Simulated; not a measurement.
## KC₃Br, settings compared

The input file (plane waves):

```yaml
crystal:
  lattice:
    - [4.335011, 0.0, 0.0]
    - [0.302397, 4.324446, 0.0]
    - [0.302397, 0.281987, 4.315251]
  atoms:
    - { symbol: K, position: [0.0, 0.0, 0.0] }
    - { symbol: Br, position: [0.5, 0.5, 0.5] }
    - { symbol: C, position: [0.58, 0.58, 0.125] }
    - { symbol: C, position: [0.125, 0.58, 0.58] }
    - { symbol: C, position: [0.58, 0.125, 0.58] }
  symmetry: { tolerance: 0.0003 }
kpoints:
  mp_grid: { grid: [4, 4, 4], shift: [0, 0, 0] }
magnetization:
  spin_polarized: false
scf:
  occupations: { method: fermi_dirac, width: 0.0373 }
hamiltonian:
  pseudopotentials: { kind: paw }
  xc: r2scan
basis:
  ecutwfc: 500
output:
  forces: true
  stress: true
  eigenvalues: true
```

Run with:

```bash
dft run input.yaml --threads 1 --pin off --max-ram 2560MiB --backend cpu --events-out ev --progress --plain --runs-dir out
```

Origin of the cell: a known structure type with other elements, at an estimated volume, so it need not be a known compound.

Output of this run (shortened):

```
Warning: crystal.lattice misses the space group found at crystal.symmetry.tolerance 3.0e-4 in a digit that the deck types, which is why this is a warning: making the lattice exact moves one o […]
Pseudopotentials: kind: paw
Pseudopotential: K, paw, valence charge 9, recommended cutoff 500 eV (meta_gga), K.paw
Pseudopotential: Br, paw, valence charge 7, recommended cutoff 500 eV (meta_gga), Br.paw
Pseudopotential: C, paw, valence charge 4, recommended cutoff 500 eV (meta_gga), C.paw
Functional definition: r2SCAN
  exchange = r2scan_x(k0 = k0, k1 = k1, a1 = a1)
  correlation = r2scan_c
Crystal: 5 atoms, lattice volume = 80.896 Å³
Basis set: ecut = 500 eV, 2061 PW (Γ), exchange–correlation on 128×128×128 points (64 copies of the dense FFT grid, shifted against one another)
Bands: 19, of which v1, the nominal top of the filled ones, is band 14 counted from 1 (13 counted from 0)
[… 12 lines left out …]
Initial density: superposition of atomic densities (neutral atoms: chi_scale 0, normalization atom), corrected by the library's trained network
Functional: x = r2scan, c = r2scan; τ floored in thin density (d = 2e-4 eV/Å³)
SCF iter   1: F=—  HF=-5072.340438 eV  Δρ=9.30e-3  dr2=4.23e-2  dr2_τ=1.89e-1
SCF iter   2: F=—  HF=-5072.372438 eV  Δρ=5.23e-3  dr2=1.38e-2  dr2_τ=2.81e-4
SCF iter   3: F=—  HF=-5072.371090 eV  Δρ=7.77e-4  dr2=5.72e-4  dr2_τ=5.37e-5
SCF iter   4: F=—  HF=-5072.371330 eV  Δρ=2.64e-4  dr2=8.30e-5  dr2_τ=1.88e-6
SCF iter   5: F=—  HF=-5072.371368 eV  Δρ=7.94e-5  dr2=7.58e-6  dr2_τ=3.54e-7
SCF iter   6: F=—  HF=-5072.371369 eV  Δρ=2.17e-5  dr2=5.39e-7  dr2_τ=2.70e-8
SCF iter   7: F=-5072.371369 eV  HF=-5072.371369 eV  Δρ=7.44e-6  dr2=5.59e-8  dr2_τ=4.25e-9
SCF 1 converged in 7 iterations: F = -5072.371369 eV  dr2 = 5.59e-8
SCF converged after 7 iterations
Free energy (F): -5072.371369 eV
Harris-Foulkes:  -5072.371369 eV  (|F-HF|=4.58e-9)
Internal energy: -5072.350574 eV  (E = F + TS)
E sigma→0 (E₀):  -5072.360972 eV
Entropy (-TS):   -0.020795 eV (-4.159 meV/atom)
Fermi energy:    5.623204 eV
--- Per-component energies (eV) ---
  E_band       = -129.816256
  E_kinetic    = 645.747475
  E_local      = -1050.726600  (includes V_loc(G=0)·N_el)
  E_nonlocal   = 170.600211
  E_hartree    = 310.336171
  E_xc         = -522.076857
  E_vxc        = -491.056012  (∫ρ·V_xc dr)
  E_paw        = -3359.014151  (= ΣΔE_a)
  E_vpaw       = -52.371417  (= ΣTr[D̂ρ^β])
  E_aug_tail   = 0.000005  (compensation charges beyond the density's cutoff)
  E_vtau       = 27.318832  (kinetic-family band-sum trace: ∫τ·v_τ [+ j·A + Jᵃ·Aᵃ] dr)
  E_ewald      = -1266.788128
  E_core_change = -0.428700  (= ΣΔE_core)
  E_smearing   = -0.020795  (= −TS)
  Σ components = -5072.371369   (vs F -5072.371369, Δ=0.00e0)
--- Forces (eV/Å), atoms counted from 1 ---
  atom   1  K      0.646156     0.602550     0.564460
  atom   2  Br     2.714056     2.530897     2.370909
  atom   3  C      0.769375     0.717455    -5.022178
  atom   4  C     -4.898943     1.113823     1.043414
  atom   5  C      0.769375    -4.964706     1.043412
  max |Σ_I F_I| component: 1.90e-5 eV/Å
--- Stress (GPa, compression-positive) ---
       22.035660      -7.474981      -7.002459
       -7.474981      23.081073      -6.529894
       -7.002459      -6.529894      23.934488
  P = ⅓ Tr σ = 23.0171 GPa (230.171 kbar)
```

The same input was run again with these changes:

1. `basis.ecutwfc` 500 → "600 eV"; `scf.occupations.method` fermi_dirac → gaussian; `scf.occupations.width` 0.0373 → 0.2; `kpoints.mp_grid.grid` [4, 4, 4] → [3, 3, 3]
2. `scf.n_extra_bands` default → 4; `kpoints.mp_grid.shift` [0, 0, 0] → [0.5, 0.5, 0.5]; `scf.mixing.preconditioner` default → none
3. `crystal.symmetry` { tolerance: 0.0003 } → { detect: false }
4. `magnetization.spin_polarized` false → 2.5; `scf.max_iter` default → 50; typed moments: none

| run | end | SCF iterations | P (GPa) | max force component (eV/Å) | moment (μB) | ΔE(σ→0) (meV/atom) |
| --- | --- | --- | --- | --- | --- | --- |
| base | converged | 7 | 23.02 | 5.022 | – | 0 |
| 1 | converged | 7 | 23.11 | 4.984 | – | 1.88 |
| 2 | converged | 7 | 23.12 | 4.988 | – | 8.75 |
| 3 | converged | 8 | 23.02 | 5.022 | – | 0.00 |
| 4 | input refused | 0 | – | – | – | – |

Energies are compared only where functional, datasets, charge and starting cell are the same.

Caveats of the base run: the given cell is far from equilibrium, with atoms too close or a volume far off; the k mesh is coarse if the cell is a metal.

Run 1: wide smearing.

The base run took 6.7 s on 1 thread of Arm Neoverse V1, on a shared host, peak memory 0.42 GiB, from the program's own first density.
